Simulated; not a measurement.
Input:

Starting cell, hypothetical WSe₂ (fluorite type, space group Fm-3m):

```xyz
3
Lattice="0.0000 3.1328 3.1328 3.1328 0.0000 3.1328 3.1328 3.1328 0.0000" Properties=species:S:1:pos:R:3 pbc="T T T"
W      0.0000     0.0000     0.0000
Se     1.5664     1.5664     1.5664
Se     4.6993     4.6993     4.6993
```

In this cell atom 1 (W, nearest neighbour Se at 2.713 Å; its periodic images, 4.4 Å or more away, move with it) is moved by s along Cartesian [110], unit vector (0.707, 0.707, 0.000); all other atoms and the cell stay fixed.

The numbers are results of PBE (plane waves to 420 eV, PAW, scalar-relativistic), not measurements. k mesh 10×10×10 (Γ-centred), Fermi-Dirac smearing 0.05 eV. The energy includes the smearing's −TS. The magnetic moment jumps within the scan, so the points may not all belong to one state, and nothing is fitted. With partly filled bands, energies and forces of such displacements shift with the k mesh and the smearing. Relaxed in this fluorite structure, WSe2 ends ferromagnetic. Spin-orbit coupling is left out, though W is heavy. The PAW data are the program's earlier set. WSe2 was placed on the fluorite prototype; in this space group it isn't among the measured cells at hand, so it is a hypothetical phase, unless it forms under other conditions; the measured ambient cells at hand have space group No. 194. WSe2 was relaxed with its symmetry unable to fall. The run started ferromagnetic: the undisplaced cell keeps a moment of about 1.85 µB, but at s = -0.540 Å (equivalent by symmetry to 0.540 Å) the moment is zero. Antiferromagnetic orders were not tried. The zero of ΔE is the undisplaced structure.

The scan covers s from -0.540 to 0.540 Å in 11 points.

Problem. What is the energy change at s = 0.540 Å?

Solution. 1140 meV/cell.

Problem. What force acts on the atom along the line at s = -0.540 Å?

Solution. 4.92 eV/Å.

(For displaced atoms, the force is minus the slope of the energy, and its curvature is a force constant, which sets phonon frequencies.)
